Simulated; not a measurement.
In plane-wave PAW PBEsol, ZnSnN$_{2}$ in the orthorhombic phase (Pna2_1; Zn on 4a, Sn on 4a, N on 4a, N on 4a) relaxes to a = 5.834 Å, b = 6.713 Å, c = 5.466 Å. Zn has 4 nearest neighbours from 2.04 Å (tetrahedral); Sn has 4 nearest neighbours from 2.06 Å (tetrahedral); N on 4a has 4 nearest neighbours from 2.04 Å (tetrahedral); N on 4a has 4 nearest neighbours from 2.04 Å (tetrahedral). Against the elements it lies at -0.045 eV/atom, with no fitted shifts.

It is gapped at this level: 0.15 eV (direct). The valence maximum lies at Γ and the conduction minimum at Γ. The screened hybrid HSE06 puts the gap at 1.33 eV. Gap from PBEsol with spin–orbit coupling: 0.15 eV. Electrons at the band edge weigh 0.024, 0.028, 0.030 mₑ (principal values). The hole mass is 0.025, 2.1, 2.2 mₑ (principal values).

An equation-of-state fit gives a bulk modulus of 147 GPa. The elastic constants imply a Debye temperature near 447 K. Without the LO–TO term the highest mode at Γ lies at 646 cm^-1.

The PBEsol relaxation kept the symmetry of its start. The references are the lowest solids computed at this level, not always the standard phases (solids in place of the gases). Spin–orbit coupling is left out wherever it is not named.

Potentials: the later of the program's two PAW sets.
